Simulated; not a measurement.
AcO in the WC-type structure

Computed with an electronic-structure code (plane waves, PAW, 600 eV cutoff): PBEsol, scalar-relativistic, no spin polarisation, 10×10×10 k-mesh, Gaussian smearing of 0.05 eV. The datasets are the program's generated set soft_2.

```
Ac O
1.0
     3.60925    0.00000    0.00000
    -1.80462    3.12570    0.00000
     0.00000    0.00000    3.42810
Ac O
1 1
Direct
  0.00000 0.00000 0.00000
  0.66667 0.33333 0.50000
```

This is a trial structure made by placing the elements on a prototype's sites, so it needn't be the stable form.

The cell is relaxed to zero pressure at this level.

The cell has space group P-6m2 (read at 0.01 Å). In it the stress is -0.03, -0.03, -0.11, 0.00, 0.00, 0.00 GPa and the largest force component 0.000 eV/Å. Each change below starts from this cell, without further relaxation. Stress is in GPa, positive in compression, in the order xx, yy, zz, yz, xz, xy; energies are counted from the cell above and are free energies with the smearing's entropy, which match forces and stress in a metal.

Q: One atom was moved along a Cartesian axis, and these forces appeared. Which atom, and about how far?
```tsv
atom	Fx (eV/Å)	Fy	Fz
Ac1	0.000	0.000	-0.200
O2	0.000	0.000	0.200
```

A: Atom 1 (Ac) is moved by 0.05 Å along z; the energy changes by 5.0 meV per cell. Moving the other atom the opposite way is the same thing.

Q: What stress follows from an engineering strain of -2 % in yz, atoms carried along?

A: -0.01, 0.02, -0.07, 0.28, 0.00, 0.00 GPa; the energy changes by 0.7 meV per cell.
The change of the stress over the strain gives a clamped-atom stiffness of about 14.2 GPa for this component.

Scalar-relativistic only: spin–orbit splittings of the heavy atoms' levels are missing. The cell is a metal with an odd number of electrons, and spin polarisation wasn't tried.

Timing: 3 timed runs behind this (PBEsol single point; inputs of 2 atoms) took 5.7 to 16 s of wall time each, on 4 threads of Arm Neoverse V2. Launch command: `dft run input.yaml --threads 4 --pin off --max-ram 4096MiB --backend cpu --events-out ev --progress --plain --runs-dir out`. The hosts were shared, and the program was a development build.
